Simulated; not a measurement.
In PBEsol (plane waves, PAW), RuW in the orthorhombic phase (Cmcm; W on 4c, Ru on 4c) relaxes to a = 2.750 Å, b = 9.960 Å, c = 4.290 Å. Against the elements it lies at 0.18 eV/atom, with no fitted shifts.

Electronic character: metallic (no gap).

The bulk modulus is 316 GPa.

The start of the workflow was typed in or built on a structure type; neither database checked (COD, Materials Project) lists it. Its standing as an ambient phase is unchecked. The cell was relaxed with PBEsol under the symmetry of its start; whether a distortion lowers the energy is not shown. No spin polarisation was allowed. Its formation energy is positive at this level, so the cell may be metastable or incomplete. Axis ratios of metals converge slowly with the k-mesh, so a and c are less sure than the volume. The references are the lowest solids computed at this level, not always the standard phases. Scalar-relativistic: spin–orbit coupling is off unless named, which matters more the heavier the elements.

Potentials: the earlier of the program's two PAW sets. The files were generated under PBE; for other functionals the program regenerates the frozen cores, and for LDA and PBEsol the local potential too.
